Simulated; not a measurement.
## Data sheet: MnN (DFT)

MnN:
```
CELL_PARAMETERS angstrom
      0.00000     2.10115     2.10115
      2.10115     0.00000     2.10115
      2.10115     2.10115     0.00000
ATOMIC_POSITIONS crystal
  Mn 0.00000 0.00000 0.00000
  N  0.75000 0.75000 0.75000
```

Space group F-43m (No. 216), zinc blende; conventional cell a = b = c = 4.2023 Å, α = β = γ = 90.00°.

Method: DFT-PBEsol with PAW potentials. Structure relaxed to zero pressure with the same functional. Other levels are named where they apply.

### Cell and energy

- Volume per atom: 9.28 Å³
- Density: 6.17 g/cm³
- Formation energy from the elements (no fitted shifts): -0.41 eV/atom

### Electronic structure

- Electronic character: metallic (no gap)
- Density of states at the Fermi level: 0.22 states/eV per atom (mean over ±0.08 eV)

### Mechanics

- Bulk modulus (Birch–Murnaghan fit): 296 GPa
- Pressure derivative B′: 4.2
- Elastic constants (relaxed ions, GPa): C11 = 344, C12 = 272, C44 = 0.1
- Mechanical stability: marginal (the smallest eigenvalue of C is near zero)

### Phonons

- Highest zone-centre frequency = 509 cm⁻¹
- Zone-centre stability = no imaginary mode at Γ

The first step of the workflow began from a Materials Project structure, measured or hypothetical; the Crystallography Open Database copy checked does not list it. Whether it is the stable phase at ambient conditions was not checked. The PBEsol relaxation kept the symmetry of its start. The run is not spin-polarised. As this level gives no gap, shear constants depend on the k-mesh and smearing (Fermi–Dirac, 0.1 eV here). As this level gives no gap, phonon frequencies hold no LO–TO term and depend on the k-mesh and smearing (Fermi–Dirac, 0.1 eV here). On the denser mesh and wider smearing of the elastic run this cell carries a stress of 0.5 GPa. The references are the lowest solids computed at this level, not always the standard phases (solids in place of the gases).

Potentials: the later of the program's two PAW sets.
